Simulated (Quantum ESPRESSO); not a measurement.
## CsCdBrCl₂ (changed cell): field gradients at the nuclei

```xyz
5
Lattice="5.5921 0.0000 0.0000 0.0000 5.3422 0.0000 0.0000 0.0000 5.3422" Properties=species:S:1:pos:R:3 pbc="T T T"
Cs     0.0000     0.0000     0.0000
Cd     2.7960     2.6711     2.6711
Br     0.0000     2.6711     2.6711
Cl     2.7960     0.0000     2.6711
Cl     2.7960     2.6711     0.0000
```
The cell was made here from a computed Materials Project entry: one of 3 Cl replaced by Br, cell and atoms relaxed (PBE without dispersion, pw.x of a modified build of Quantum ESPRESSO, symmetry kept). The parent is CsCdCl3 in Pm-3m; whether this form has been observed was not checked. The swapped cell is a model, not a known phase. Stability against distortions was not tested.

Computed: field gradients by the PAW reconstruction of the field gradient on a scalar-relativistic PBE ground state (Quantum ESPRESSO, JTH datasets), 25 Ha, k-mesh 4×4×4 through Γ.

```csv
site,site symmetry,Vzz (10²¹ V/m²),η_Q,∣C_Q∣ (MHz)
Cs (atom 1),4/mmm,0.63,0.00,0.052 (¹³³Cs)
Cd (atom 2),4/mmm,0.55,0.00,–
Br (atom 3),4/mmm,29.39,0.00,222 (⁷⁹Br)
"Cl (atoms 4, 5)",mmm,14.69,0.04,29.0 (³⁵Cl)
```

Quadrupole moments taken as inputs (sizes, barn, from the tables of PySCF and pymatgen): ¹³³Cs 0.00343, ⁷⁹Br 0.313, ³⁵Cl 0.0817.

Principal values are ordered |Vxx| ≤ |Vyy| ≤ |Vzz|, η = (Vxx − Vyy)/Vzz, and C_Q = eQVzz/h is given by its size. Cores are frozen. Against all-electron runs on small test molecules, this scheme's |Vzz| missed by −5 % on Br, −3 to −9 % on Cl. Cs, Cd had no test against all-electron runs. Spin–orbit coupling is left out, a limit on Cs.
